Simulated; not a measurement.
Starting cell, VN (rock salt):

```
VN
1.0
    0.00000     2.05840     2.05840
    2.05840     0.00000     2.05840
    2.05840     2.05840     0.00000
N V
1 1
Direct
  0.00000   0.00000   0.00000
  0.50000   0.50000   0.50000
```

In this cell atom 1 (N, nearest neighbour V at 2.058 Å; its periodic images, 2.9 Å or more away, move with it) is moved by s towards the nearest neighbour, unit vector (-1.000, 0.000, 0.000); all other atoms and the cell stay fixed.

Method: PBE (plane waves to 420 eV, PAW, scalar-relativistic). k mesh 16×16×16 (Γ-centred), Fermi-Dirac smearing 0.05 eV. E stands for the smeared free energy. Left out: 2 of 11 points, with atoms too close for the PAW data. With partly filled bands, energies and forces of such displacements shift with the k mesh and the smearing. VN is run without spin polarisation. VN was relaxed with its symmetry unable to fall. ΔE is measured from the undisplaced structure. The last digit holds for this mesh only.

```tsv
s (Å)	ΔE (meV/cell)
-0.328	withheld
-0.246	212.6
-0.164	81.7
-0.082	17.8
0.000	0.0
0.082	17.8
0.164	81.7
0.246	212.6
0.328	withheld
```

Task: Fit an even polynomial form (powers 2, 4, 6) to the given rows and predict ΔE at s = 0.328.

Result: Least squares on the 7 given rows: ΔE = (2500)·s² + (22610)·s⁴ + (-96850)·s⁶, in meV/cell with s in Å; root-mean-square residual 0.02 meV/cell. At 0.328 the fit gives 410.1 meV/cell; the calculation gives 442.9 meV/cell, so the extrapolation is off by -32.8 (-7.4 %). The quadratic term alone would give 269.0 meV/cell.

(A displaced cell: forces are minus the slopes of the energy, force constants its curvatures, and phonons follow from these.)
